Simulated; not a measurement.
A starting guess for Mg2TiO4:

```
CELL_PARAMETERS angstrom
      0.00000     4.14610     4.14610
      4.14610     0.00000     4.14610
      4.14610     4.14610     0.00000
ATOMIC_POSITIONS crystal
  Mg 0.62500 0.62500 0.62500
  Mg 0.12500 0.62500 0.62500
  Mg 0.62500 0.12500 0.62500
  Mg 0.62500 0.62500 0.12500
  Ti 0.25000 0.25000 0.25000
  Ti 0.00000 0.00000 0.00000
  O  0.86260 0.86260 0.86260
  O  0.41220 0.86260 0.86260
  O  0.86260 0.41220 0.86260
  O  0.86260 0.86260 0.41220
  O  0.38740 0.38740 0.38740
  O  0.83780 0.38740 0.38740
  O  0.38740 0.83780 0.38740
  O  0.38740 0.38740 0.83780
```

### Question
What pressure and largest force component does the unnamed program at the r²SCAN level (PAW) find here?

### Answer
1.8 GPa and 2.65 eV/Å.

### Question
Cell and atoms are relaxed under the start's symmetry. What changes?

### Answer
The volume grows by 3.3 % and the energy changes by -209 meV/atom; space group Fd-3m. Structure at the end of this first relaxation, on a 5×5×5 k-mesh:
```
CELL_PARAMETERS angstrom
      0.00000     4.19122     4.19122
      4.19122     0.00000     4.19122
      4.19122     4.19122     0.00000
ATOMIC_POSITIONS crystal
  Mg 0.62500 0.62500 0.62500
  Mg 0.12500 0.62500 0.62500
  Mg 0.62500 0.12500 0.62500
  Mg 0.62500 0.62500 0.12500
  Ti 0.25000 0.25000 0.25000
  Ti 0.00000 0.00000 0.00000
  O  0.87325 0.87325 0.87325
  O  0.38024 0.87325 0.87325
  O  0.87325 0.38024 0.87325
  O  0.87325 0.87325 0.38024
  O  0.37675 0.37675 0.37675
  O  0.86976 0.37675 0.37675
  O  0.37675 0.86976 0.37675
  O  0.37675 0.37675 0.86976
```

The cell is a constructed one: a structure type filled with these elements; neither database checked (COD, Materials Project) lists it. It is a normal spinel with all Ti on the tetrahedral sites, whereas real Mg2TiO4 is an inverse spinel with Ti on octahedral sites. The r²SCAN relaxation kept the symmetry of its start; whether a distortion lowers the energy is not shown. No spin polarisation was allowed.

Potentials: the earlier of the program's two PAW sets. The files were generated under PBE; for other functionals the program regenerates the frozen cores, and for LDA and PBEsol the local potential too.
